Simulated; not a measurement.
# How the vibrations of Cu$_{3}$Pt change with volume

All numbers below come from DFT LDA, scalar-relativistic, plane waves, PAW. Settings: 420 eV plane-wave cutoff, Γ-centred 12×12×12 mesh, Fermi-Dirac smearing of 0.15 eV. No spin polarisation. Phonons by linear response, acoustic sum rule imposed.

Relaxed structure:
```xyz
4
Lattice="3.6295 0.0000 0.0000 0.0000 3.6295 0.0000 0.0000 0.0000 3.6295" Properties=species:S:1:pos:R:3 pbc="T T T"
Cu    0.0000    1.8147    1.8147
Cu    1.8147    0.0000    1.8147
Cu    1.8147    1.8147    0.0000
Pt    0.0000    0.0000    0.0000
```

In a metal, frequencies depend on the k mesh and the smearing, soft modes most. Spin–orbit coupling is left out, which can shift energies with elements as heavy as these.

Cells at 0.98 and 1.02 times the equilibrium volume were relaxed in shape and atoms as far as symmetry leaves them free; γ = −d ln ν / d ln V, modes matched by rank.

Question: Give the optical frequencies at Γ (cm⁻¹) at the three volumes and the mode Grüneisen parameters.

Answer:
| 0.98 V | V | 1.02 V | γ | degeneracy |
| --- | --- | --- | --- | --- |
| 150 | 144 | 139 | 1.93 | 3 |
| 201 | 192 | 183 | 2.37 | 3 |
| 261 | 248 | 236 | 2.44 | 3 |

Question: What pressures hold the two strained cells, and what bulk modulus follows?

Answer: 4.66 GPa at 0.98 V and -4.12 GPa at 1.02 V, so B = −dP/d ln V ≈ 220 GPa.

Wall times, where recorded: LDA single point (2 runs, 4 atoms), 10 to 14 s each; LDA cell relaxation (4 atoms), 38 s; LDA phonon run (3 runs), 6.3 to 7.7 min each. They ran on one thread of Arm Neoverse V2 or Intel Xeon Platinum 8259CL (Skylake/Cascade Lake). Each time covers all that its run computed. The hosts were shared with other jobs. The program was a development build.
